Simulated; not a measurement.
WS2:
```yaml
crystal:
  lattice:
    - [3.20019, 0.00000, 0.00000]
    - [0.00000, 5.72048, 0.00000]
    - [0.00000, 0.00000, 33.00000]
  atoms:
    - { symbol: W, position: [0.75000, 0.19869, 0.50216] }
    - { symbol: W, position: [0.25000, 0.80131, 0.49784] }
    - { symbol: S, position: [0.25000, 0.08461, 0.55286] }
    - { symbol: S, position: [0.75000, 0.57989, 0.54028] }
    - { symbol: S, position: [0.75000, 0.91539, 0.44714] }
    - { symbol: S, position: [0.25000, 0.42011, 0.45972] }
```
Free-standing layer in the xy plane with vacuum along z and no interaction between images.

Relaxed with PBE.

### Question
Decompose the optical modes at Γ and say which are infrared and Raman allowed.

### Answer
Point group 2/m: 6Ag + 2Au + 3Bg + 4Bu. Infrared: Au, Bu. Raman: Ag, Bg.

### Question
Assign frequencies (DFPT, PBE (plane waves, PAW)).

### Answer
Bg 110, Ag 122, Ag 181, Au 196, Bu 220, Bg 220, Ag 258, Bu 264, Bg 269, Au 274, Ag 299, Ag 318, Bu 337, Ag 388, Bu 425 cm⁻¹.

Space group P2_1/m (1T′-type). The layer was typed in or built on a layer type; whether it exists free-standing was not checked. The cell was relaxed with PBE under the symmetry of its start; whether a distortion lowers the energy is not shown. The run is not spin-polarised. As this level gives no gap, phonon frequencies hold no LO–TO term and depend on the k-mesh and smearing (Fermi–Dirac, 0.1 eV here). Spin–orbit coupling is left out wherever it is not named.

Potentials: the later of the program's two PAW sets.
